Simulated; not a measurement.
**Mixing Eu and Ca in the structure of EuAgSeF**

Level of theory: PBEsol+U (Eu 5 eV), collinear spin where a start has a moment, scalar-relativistic; plane waves to 420 eV (PAW set soft_2), k-mesh 4×4×2.

End member EuAgSeF, relaxed:

Space group P4/nmm:1 (No. 129). a = 4.106 Å, b = 4.106 Å, c = 9.084 Å, α = 90.00°, β = 90.00°, γ = 90.00°
```csv
atom,site,symmetry,x,y,z
Eu,2c,4mm,0.0000,0.5000,0.3447
Ag,2a,-4m2,0.5000,0.5000,0.0000
Se,2c,4mm,0.5000,0.0000,0.1989
F,2b,-4m2,0.5000,0.5000,0.5000
```

The end members, relaxed in this structure: Eu: 19.15 Å³ an atom, gap 0.60 eV; Ca: 17.75 Å³ an atom, gap 1.07 eV. The 4 Eu sites of a small cell are then shared in one or more ways, and cell and atoms relax.

Problem. Do the two mix?

Solution. 

```json
{"sites taken": "1 Eu, 3 Ca", "mixing energy (meV a mixed site)": "6.7", "volume (Å³ an atom)": "18.13", "volume over the mean of the ends (%)": "0.1", "gap (eV)": "0.85", "gap over the mean of the ends (eV)": "-0.10", "moment (μB)": "7.0"}
{"sites taken": "3 Eu, 1 Ca", "mixing energy (meV a mixed site)": "4.0", "volume (Å³ an atom)": "18.83", "volume over the mean of the ends (%)": "0.2", "gap (eV)": "0.66", "gap over the mean of the ends (eV)": "-0.06", "moment (μB)": "21.0"}
```

Ideal mixing entropy is worth up to 18 meV a site at 300 K and 60 meV at 1000 K, so the crystal should mix when hot.

One relaxed mixed cell (CaEu3Ag4Se4F4):

```
mixed
1.0
     4.0759   -4.0760    0.0000
     4.0758    4.0759    0.0000
     0.0000    0.0000    9.0663
Eu Ca Ag Se F
3 1 4 4 4
Direct
  0.2502 0.2507 0.3465
  0.7502 0.7507 0.3465
  0.7502 0.2507 0.6596
  0.2502 0.7507 0.6372
  0.5008 0.5002 0.9999
  0.9997 0.0012 0.0000
  0.0000 0.5004 0.9999
  0.5005 0.0009 0.9999
  0.2502 0.7507 0.2007
  0.7502 0.2507 0.2043
  0.7502 0.7507 0.8000
  0.2502 0.2507 0.8000
  0.0063 0.9946 0.5058
  0.4942 0.5067 0.5058
  0.0063 0.5067 0.5058
  0.4942 0.9946 0.5058
```

Caveats: open f or d shells may hold a state above the lowest; a small cell repeats its arrangement periodically, so this isn't a truly random crystal; the end members kept the symmetry of the structure while the mixed cells were free to distort, which can lower these; an end member made by putting another element on the site need not exist, and other phases weren't compared; gaps are taken on the k mesh.

Wall-clock times, where recorded: PBEsol single point (16 atoms), 11 s; PBEsol cell relaxation (8 atoms), 29 s; PBEsol+U single point (16 atoms), 71 s; PBEsol+U cell relaxation (3 runs, 8 to 16 atoms), 5 to 16 min each. They ran on 8 threads of AMD EPYC 7571. Launch command: `dft run input.yaml --threads 8 --pin off --max-ram 14336MiB --backend cpu --events-out ev --progress --plain --runs-dir out`. The times give a sense of scale, and aren't a controlled comparison. The hosts were shared with other jobs. The program was a development build.
